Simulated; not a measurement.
TaGe$_{2}$:
```yaml
crystal:
  lattice:
    - [4.60869, 0.00000, 0.00000]
    - [-2.30435, 3.99125, 0.00000]
    - [0.00000, 0.00000, 2.69166]
  atoms:
    - { symbol: Ta, position: [0.00000, 0.00000, 0.00000] }
    - { symbol: Ge, position: [0.33333, 0.66667, 0.50000] }
    - { symbol: Ge, position: [0.66667, 0.33333, 0.50000] }
```

Relaxed with PBEsol. Special points in fractions of this cell's reciprocal vectors: Γ (0.000, 0.000, 0.000); M (0.500, 0.000, 0.000); K (0.333, 0.333, 0.000); A (0.000, 0.000, 0.500); L (0.500, 0.000, 0.500); H (0.333, 0.333, 0.500).

Question: List the band energies nearest the Fermi level at these points for DFT-PBEsol with spin–orbit coupling with PAW potentials.

Answer: In eV from the Fermi level; about four levels below and three above (degenerate sets whole), none deeper than 8.9 eV; points with the same levels are listed once.

```
k                    below                above
-  -----------------------  -------------------
Γ  -1.16 -1.16 -0.50 -0.50  3.23 3.23 3.46 3.46
M  -2.24 -2.24 -1.48 -1.48  2.11 2.11 2.74 2.74
K  -1.97 -1.97 -1.85 -1.85  2.81 2.81 2.98 2.98
A  -0.64 -0.64 -0.32 -0.32  5.55 5.55 5.83 5.83
L  -4.82 -4.82 -4.74 -4.74  0.05 0.05 0.19 0.19
H  -0.62 -0.62 -0.54 -0.54  1.42 1.42 1.80 1.80
```

Space group P6/mmm. A made-up cell: these elements were put on the sites of a structure type; neither database checked (COD, Materials Project) lists it. COD files the formula under space group No. 180, so this cell is another polymorph or a model. Its standing as an ambient phase is unchecked. Symmetry was held in the PBEsol relaxation. At this level the phase is dynamically unstable (imaginary phonons). The run is not spin-polarised.

Potentials: the earlier of the program's two PAW sets. The files were generated under PBE; for other functionals the program regenerates the frozen cores, and for LDA and PBEsol the local potential too.
